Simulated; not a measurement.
## Ac3Ir (antiAuCu3 structure)

The computed numbers are results of PBEsol, scalar-relativistic (no spin polarisation) in a plane-wave PAW code at 600 eV, Γ-centred 6×6×6 mesh, 0.05 eV Gaussian smearing; PAW files: the program's generated set soft_2.

```
Ac Ir
1.0
     4.98165    0.00000    0.00000
     0.00000    4.98165    0.00000
     0.00000    0.00000    4.98165
Ac Ir
3 1
Direct
  0.00000 0.50000 0.50000
  0.50000 0.50000 0.00000
  0.50000 0.00000 0.50000
  0.00000 0.00000 0.00000
```

The structure was built from a prototype; whether the compound forms in it isn't claimed.

At this volume the pressure is -0.10 GPa.

The cell has space group Pm-3m (read at 0.01 Å). In it the stress is -0.10, -0.10, -0.10, 0.00, 0.00, 0.00 GPa and the largest force component 0.000 eV/Å. Each change below starts from this cell, without further relaxation. Stress is in GPa, positive in compression, in the order xx, yy, zz, yz, xz, xy; energies are counted from the cell above and are free energies with the smearing's entropy, which match forces and stress in a metal.

Q: What happens when atom 4 (Ir) is moved by 0.12 Å along x?

A: The energy changes by -14.4 meV per cell, and the force on it along the shift is 0.236 eV/Å (−F/u = -1.97 eV/Å²). Stress: -0.05, -0.05, -0.05, 0.00, 0.00, 0.00.
| atom | Fx (eV/Å) | Fy | Fz |
| --- | --- | --- | --- |
| Ac1 | -0.126 | 0.000 | 0.000 |
| Ac2 | -0.055 | 0.000 | 0.000 |
| Ac3 | -0.055 | 0.000 | 0.000 |
| Ir4 | 0.236 | 0.000 | 0.000 |

Q: What stress follows from an engineering strain of 3 % in xy, atoms carried along?

A: -0.21, -0.21, -0.15, 0.00, 0.00, 0.35 GPa; the energy changes by -4.9 meV per cell.
The stress changes with the wrong sign for a stable crystal (a clamped-atom constant of about -11.6 GPa), so the cell is unstable against this strain on this mesh; in a metal a finer mesh can change the sign.

No spin–orbit coupling, a notable omission for heavy elements. A displaced or strained copy of the relaxed cell lay 3.8 meV/atom lower, so the structure isn't a true minimum at this level, unless the mesh, which matters in a metal, makes it so.

Timing: 3 timed runs behind this (PBEsol single point; inputs of 4 atoms) took 17 to 31 s of wall time each, on 4 threads (processor not recorded). The program was a development build.
